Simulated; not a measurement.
NaCl:
```xyz
12
Lattice="6.6804 0.0000 0.0000 -3.3402 5.7854 0.0000 0.0000 0.0000 6.9853" Properties=species:S:1:pos:R:3 pbc="T T T"
Na    -2.2270     3.8573     3.4926
Na     4.4540     0.0000     3.4926
Na     1.1132     1.9281     3.4926
Na    -1.1136     1.9289     0.0000
Na     2.2273     0.0000     0.0000
Na     2.2265     3.8565     0.0000
Cl     3.3402     1.9285     1.7465
Cl     3.3402     1.9285     5.2388
Cl     0.0000     3.8569     1.7465
Cl     0.0000     3.8569     5.2388
Cl     0.0000     0.0000     5.2393
Cl     0.0000     0.0000     1.7460
```

Tensor components refer to the Cartesian frame of this cell.

Task: Give the high-frequency dielectric tensor and the Born effective charge tensors of the independent atoms from DFPT, plane-wave PAW PBEsol.

Result: 
ε∞:
```
2.53  0.00  0.00
0.00  2.53  0.00
0.00  0.00  2.59
```
Z* of atom 1 (Na), rows: field, columns: displacement, in e:
```
1.08  0.00  0.00
0.00  1.08  0.00
0.00  0.00  1.17
```
Z* of atom 7 (Cl), rows: field, columns: displacement, in e:
```
-1.08   0.00   0.00
 0.00  -1.08   0.00
 0.00   0.00  -1.17
```

Space group P6_3/mmc (NiAs type, with Cl on the Ni sites and Na on the As sites). The first step of the workflow began from a Materials Project structure, measured or hypothetical; the Crystallography Open Database copy checked does not list it. It is not the phase usual at ambient conditions (space group No. 225). The cell was relaxed with PBEsol under the symmetry of its start; phonons on a q-mesh show no instability.

Potentials: the earlier of the program's two PAW sets. The files were generated under PBE; for other functionals the program regenerates the frozen cores, and for LDA and PBEsol the local potential too.
